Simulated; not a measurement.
Two inputs for CdSe with fluorine replacing Se

Cell: a supercell of CdSe (wurtzite type, P6_3mc) built from an entry of the Crystallography Open Database (COD) (the entry's cell lengths or inner coordinates differ somewhat from later room-temperature determinations), with all atoms left at the host's positions.

```cif
data_Cd16Se15F
_symmetry_space_group_name_H-M 'P3m1'
_symmetry_Int_Tables_number 156
_cell_length_a 8.6000
_cell_length_b 8.6000
_cell_length_c 14.0400
_cell_angle_alpha 90.000
_cell_angle_beta 90.000
_cell_angle_gamma 120.000
loop_
_atom_site_label
_atom_site_type_symbol
_atom_site_symmetry_multiplicity
_atom_site_Wyckoff_symbol
_atom_site_fract_x
_atom_site_fract_y
_atom_site_fract_z
Cd1 Cd 1 a 0.0000 0.0000 0.0000
Cd2 Cd 1 a 0.0000 0.0000 0.5000
Cd3 Cd 3 d 0.0000 0.5000 0.0000
Cd4 Cd 3 d 0.0000 0.5000 0.5000
Cd9 Cd 3 d 0.1667 0.8333 0.2500
Cd10 Cd 3 d 0.1667 0.8333 0.7500
Cd15 Cd 1 c 0.6667 0.3333 0.2500
Cd16 Cd 1 c 0.6667 0.3333 0.7500
F F 1 a 0.0000 0.0000 0.1925
Se18 Se 1 a 0.0000 0.0000 0.6925
Se19 Se 3 d 0.0000 0.5000 0.1925
Se20 Se 3 d 0.0000 0.5000 0.6925
Se25 Se 3 d 0.1667 0.8333 0.4425
Se26 Se 3 d 0.1667 0.8333 0.9425
Se31 Se 1 c 0.6667 0.3333 0.4425
Se32 Se 1 c 0.6667 0.3333 0.9425
```

One atom of each set is listed.

Reference run. Method: Kohn–Sham DFT, PBE, plane waves and PAW, scalar-relativistic, 420 eV cutoff, Γ-centred 3×3×2 k-points, Fermi–Dirac smearing 0.01 eV, cell charge +1.

Q: The input is changed as follows: `basis.ecutwfc`: not typed → 450 eV. What happens to V_zz (10²¹ V/m²) and η?

A: 

```json
{"site": "Cd1", "V_zz reference": "16.23", "η reference": "0.00", "V_zz changed": "16.21", "η changed": "0.00"}
{"site": "Cd4", "V_zz reference": "2.38", "η reference": "0.24", "V_zz changed": "2.37", "η changed": "0.24"}
{"site": "Cd9", "V_zz reference": "12.95", "η reference": "0.18", "V_zz changed": "12.95", "η changed": "0.18"}
{"site": "Cd10", "V_zz reference": "4.23", "η reference": "0.01", "V_zz changed": "4.23", "η changed": "0.01"}
{"site": "Cd16", "V_zz reference": "3.29", "η reference": "0.00", "V_zz changed": "3.29", "η changed": "0.00"}
{"site": "F", "V_zz reference": "-1.40", "η reference": "0.00", "V_zz changed": "-1.41", "η changed": "0.00"}
{"site": "Se18", "V_zz reference": "-0.47", "η reference": "0.00", "V_zz changed": "-0.48", "η changed": "0.00"}
{"site": "Se19", "V_zz reference": "8.38", "η reference": "0.52", "V_zz changed": "8.38", "η changed": "0.52"}
{"site": "Se20", "V_zz reference": "-0.17", "η reference": "0.67", "V_zz changed": "-0.17", "η changed": "0.72"}
{"site": "Se25", "V_zz reference": "4.57", "η reference": "0.01", "V_zz changed": "4.57", "η changed": "0.01"}
{"site": "Se31", "V_zz reference": "-0.68", "η reference": "0.00", "V_zz changed": "-0.68", "η changed": "0.00"}
{"site": "Se32", "V_zz reference": "-1.77", "η reference": "0.00", "V_zz changed": "-1.77", "η changed": "0.00"}
```

No V_zz moves by more than 0.02. In per cent, |V_zz| changes by 0 on Cd, +1 on F, 0 to +1 on Se (all sites that start above 0.5). The table leaves out 4 of the 16 sites, with |V_zz| up to 4.48; their tensors move by 0.01 at most along any direction. The statements above cover all sites. SCF iterations: 9 and 9.

On the reference run: The defect repeats with the cell of 32 atoms, so it feels its images: sites between two images don't show the values beside a lone defect, and zeros or small values of η there can come from the images' arrangement. Cd and Se carry a gradient in the pure host already, so the values there aren't the defect's effect alone. A uniform background compensates the cell's charge. Without spin–orbit coupling (the program notes it for Cd) the gradients can shift by some per cent, and by up to a factor of two, as the program warns. With a gap of 0.3 eV on this mesh, small gradients can still move by 0.1 × 10²¹ V/m² or more as the k-mesh gets denser. The neighbours have not yet relaxed around the defect (largest force 0.61 eV/Å), so a real crystal will differ.

Cost: of two timed runs behind this (inputs of 32 atoms), the shorter took 49 s of wall time and the longer 59 s, on 4 threads of Intel Xeon Platinum 8488C (Sapphire Rapids). Launch command: `dft run input.yaml --threads 4 --pin off --max-ram 8192MiB --backend cpu --events-out ev --progress --plain --runs-dir out`. The machines were shared with other jobs. The program was a development build.
